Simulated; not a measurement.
# Trial inputs on Be$_{2}$Si

All trials start from this input:

```yaml
crystal:
  lattice:
    - [0.0, 2.64, 2.64]
    - [2.64, 0.0, 2.64]
    - [2.64, 2.64, 0.0]
  atoms:
    - { symbol: Be, position: [0.75, 0.75, 0.75] }
    - { symbol: Be, position: [0.25, 0.25, 0.25] }
    - { symbol: Si, position: [0.0, 0.0, 0.0] }
basis:
  ecutwfc: 420
kpoints:
  mp_grid: { grid: [8, 8, 8] }
hamiltonian:
  xc: pbe
scf:
  occupations: { method: gaussian, width: 0.1 }
output:
  forces: true
  stress: true
  eigenvalues: true
```

Command:

```bash
dft run input.yaml --threads 1 --pin off --max-ram 1331MiB --backend cpu --events-out ev --progress --plain --runs-dir out
```

The run converges in 6 SCF iterations on 29 irreducible k-points: pressure 0.17 GPa, no gap.

These settings were drawn at random to show what each does; none of the numbers is a converged property of the crystal. Each trial's input is given as a difference from the reference's; energies are extrapolated to zero smearing where there is one, and pressure is positive in compression.

Trial 1:

```diff
 basis:
-  ecutwfc: 420
+  ecutwfc: high
 kpoints:
-  mp_grid: { grid: [8, 8, 8] }
+  mp_grid: { grid: [0, 4, 4] }
 scf:
+  max_iter: 53
```

The program refuses the input:

```text
Error: YAML parse error: error: line 11 column 12: expected `<number> [<unit>]`, got `high`
```

Next try, with these keys changed back:

```diff
 basis:
-  ecutwfc: high
+  ecutwfc: 420
```

The program refuses the input:

```text
Error: invalid value for `kpoints.mp_grid.grid`: each dimension must be in 1..=255
```

Trial 2:

```diff
 crystal:
   lattice:
-    - [0.0, 2.64, 2.64]
-    - [2.64, 0.0, 2.64]
-    - [2.64, 2.64, 0.0]
+    - [0.0059497612, 2.5051981432, 2.71592457]
+    - [2.5406168532, 0.1013511279, 2.6205232033]
+    - [2.5939416401, 2.4631215634, 0.048026341]
 scf:
-  occupations: { method: gaussian, width: 0.1 }
+  occupations: { method: methfessel_paxton }
+  max_iter: 94
 output:
-  stress: true
+  stress: false
+magnetisation:
+  spin_polarized: true
```

The program refuses the input:

```text
Error: YAML parse error: error: line 23 column 1: unknown field `magnetisation`, expected one of crystal, accuracy, basis, kpoints, hamiltonian, magnetization, projection, total_charge, correlation, batch, efield, external_charges, scf, relax, neb, saddle, md, ramp, phonons, dielectric, real_time …
```

Next try, without the unknown key:

```diff
-magnetisation:
-  spin_polarized: true
```

The run converges in 6 SCF iterations on 260 irreducible k-points: energy 79.3 meV per atom above the reference, largest force 0.439 eV/Å, no gap.

Trial 3:

```diff
 crystal:
+  symmetry: { tolerance: 0.001 }
 hamiltonian:
-  xc: pbe
+  xc: pbesol
 scf:
-  occupations: { method: gaussian, width: 0.1 }
+  occupations: { method: methfessel_paxton, width: 0.11 }
```

The run converges in 5 SCF iterations on 29 irreducible k-points: pressure -1.15 GPa, no gap.

Trial 4:

```diff
 basis:
-  ecutwfc: 420
+  ecutwfc: "8 Ha"
+  ecutrho_ratio: 4
```

The run converges in 6 SCF iterations on 29 irreducible k-points: energy 62.5 meV per atom above the reference, pressure 0.49 GPa (unreliable at so low a cutoff), no gap. It warns that the cutoff lies under the recommended one, 420 eV for these potentials.

Trial 5:

```diff
 kpoints:
-  mp_grid: { grid: [8, 8, 8] }
+  mp_grid: { grid: [4, 4, 4], shift: [0.98, 0.83, 0.37] }
 hamiltonian:
-  xc: pbe
+  xc: lda
 scf:
-  occupations: { method: gaussian, width: 0.1 }
+  occupations: { method: gaussian, width: "0.005 Ry" }
+  lower_state_search: "off"
+  n_extra_bands: 8
```

The run converges in 6 SCF iterations on 64 irreducible k-points: pressure -3.86 GPa, largest force 0.039 eV/Å, no gap. It warns that the mesh lowers the symmetry.

Trial 6:

```diff
 basis:
-  ecutwfc: 420
+  ecutwfc: 500
 hamiltonian:
-  xc: pbe
+  xc: r2scan
+accuracy: medium
```

The run converges in 6 SCF iterations on 29 irreducible k-points: pressure 0.13 GPa, no gap.